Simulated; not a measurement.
Values for one crystal, relaxed and computed with PBE in a plane-wave PAW code; other levels are named.

| Property | Value |
|---|---|
| Volume per atom | 7.89 Å³ |
| Electronic character | no gap, with almost no states at the Fermi level (zero-gap or semimetallic) |
| Pressure derivative B′ | 5.1 |
| Bulk modulus (Birch–Murnaghan fit) | 125 GPa |
| Density of states at the Fermi level | 0.02 states/eV per atom (mean over ±0.08 eV) |

**Question.** Which compound is it?
A) Si, Ia-3 (Si on 16c)
B) Ge, diamond
C) C, Imma (C on 8g, C on 8h)
D) Sb, A7 (α-As type)

**Answer.** C, C, Imma (C on 8g, C on 8h)

The start of the workflow was typed in or built on a structure type; neither database checked (COD, Materials Project) lists it. It is not the phase usual at ambient conditions (space group No. 194, 227). The cell was relaxed with PBE under the symmetry of its start; whether a distortion lowers the energy is not shown.

Potentials: the earlier of the program's two PAW sets.
